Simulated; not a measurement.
AuCu3-type EuHg3

Method: PBE, scalar-relativistic; collinear spin; PAW, 420 eV, Γ-centred 8×8×8 mesh, 0.05 eV Gaussian smearing; PAW files: the program's generated set soft_2.

```cif
data_structure
_symmetry_space_group_name_H-M 'P 1'
_symmetry_Int_Tables_number 1
_cell_length_a 4.7893
_cell_length_b 4.7893
_cell_length_c 4.7893
_cell_angle_alpha 90.000
_cell_angle_beta 90.000
_cell_angle_gamma 90.000
_cell_volume 109.86
loop_
_atom_site_label
_atom_site_type_symbol
_atom_site_fract_x
_atom_site_fract_y
_atom_site_fract_z
_atom_site_occupancy
Eu1 Eu 0.00000 0.00000 0.00000 1
Hg1 Hg 0.00000 0.50000 0.50000 1
Hg2 Hg 0.50000 0.50000 0.00000 1
Hg3 Hg 0.50000 0.00000 0.50000 1
```

The structure was built from a prototype; whether the compound forms in it isn't claimed.

The geometry is fixed. Moments are started on Eu in several ways. q is the propagation vector of an order in a doubled cell, in units of this cell's reciprocal vectors; doubled cells take an equivalent mesh or are counted from a ferromagnetic run in the same cell, unless said otherwise. Energies count from the first row, the state in which the cell was relaxed.

The starts:
- ferromagnetic
- no spin polarisation
- antiparallel, q = (0, 0, 1/2)
- antiparallel, q = (0, 1/2, 1/2)
- antiparallel, q = (1/2, 1/2, 1/2)

Task: Which start ends lowest?

Result: Lowest: antiparallel, q = (1/2, 1/2, 1/2).

```csv
start,largest typed moment (μB),ΔE (meV/atom),gap on the mesh (eV),P (GPa),final spin moments (μB)
ferromagnetic,7.56*,0.0,metal,0.0,Eu 6.88
no spin polarisation,0.00,1822.7,metal,-1.8,none
"antiparallel, q = (0, 0, 1/2)",7.00,2.7,metal,0.1,"Eu 6.84, -6.84"
"antiparallel, q = (0, 1/2, 1/2)",7.00,2.2,metal,0.1,"Eu 6.85, -6.85"
"antiparallel, q = (1/2, 1/2, 1/2)",7.00,-2.1,metal,0.0,"Eu 6.87, -6.87"
```

A star marks runs that didn't start from the typed moments alone: the program put its own moment for the open shell in their place.

The next distinct energy lies only 2.1 meV/atom above the lowest at one geometry; relaxing each state, or a finer mesh, could change the order.

The program noted a lower state or an instability beside: antiparallel, q = (0, 0, 1/2); antiparallel, q = (0, 1/2, 1/2). The lower rows of the table may be what it saw.

The program marks the state without spin polarisation as possibly unstable.

The row without spin polarisation prices the pairing of the open shell's electrons, not a magnetic ordering energy.

Only orders that fit these small cells were tried, so the real crystal's order may be another.

Without a U the 4f levels of Eu lie too near the Fermi level, so their share of the states there, and what hangs on it, is overstated. Spin–orbit coupling, which matters for such heavy elements, is left out. Site moments are of spin, integrated over atomic spheres.

The state of the open shells isn't shown to be the lowest.

Run times: 7 of the runs behind this (inputs of 4 to 8 atoms) took 16 s to 3.1 min of wall time each (median 29 s), on 2 threads of Arm Neoverse V2. Launch command: `dft run input.yaml --threads 2 --pin off --max-ram 2662MiB --backend cpu --events-out ev --progress --plain --runs-dir out`. The hosts were shared, and the program was a development build.
